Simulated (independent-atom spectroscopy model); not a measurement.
Simulated: specular X-ray reflectivity by Parratt recursion with Névot-Croce roughness and Henke factors; no beam divergence or background; θ is the grazing angle of incidence, not 2θ. Photon energy 6930.3 eV (λ = 1.7890 Å).

**Question.** A film of Nb lies on Si (density 2.33 g/cm³, roughness 0.92 nm). What thickness, density and surface roughness give this curve?

(θ (°), log₁₀ R): (0.100, -0.02), (0.150, -0.03), (0.200, -0.04), (0.250, -0.05), (0.300, -0.08), (0.350, -0.12), (0.400, -0.19), (0.450, -0.31), (0.500, -0.51), (0.550, -0.85), (0.600, -1.39), (0.650, -2.22), (0.700, -2.57), (0.750, -2.16), (0.800, -2.03), (0.850, -2.07), (0.900, -2.23), (0.950, -2.50), (1.000, -2.90), (1.050, -3.53), (1.100, -4.26), (1.150, -3.79), (1.200, -3.49), (1.250, -3.40), (1.300, -3.44), (1.350, -3.58), (1.400, -3.82), (1.450, -4.17), (1.500, -4.73), (1.550, -5.63), (1.600, -5.40), (1.650, -4.96), (1.700, -4.81), (1.750, -4.80), (1.800, -4.90), (1.850, -5.09), (1.900, -5.39), (1.950, -5.83), (2.000, -6.54), (2.050, -7.52), (2.100, -6.72), (2.150, -6.40), (2.200, -6.32), (2.250, -6.36), (2.300, -6.51), (2.350, -6.75), (2.400, -7.10), (2.450, -7.61), (2.500, -8.52)

**Answer.** The curve was made with thickness 10.3 nm, density 8.41 g/cm³ and roughness 0.95 nm. In a fit the fringe spacing fixes the thickness, the fringe contrast, and the critical angle where the film's is the higher one, the density, and the decay at high angle the roughness. Three successive clear minima on this grid, from 1.1° to 2.05°, give λ/(2Δsin θ) ≈ 11 nm without a refraction correction.
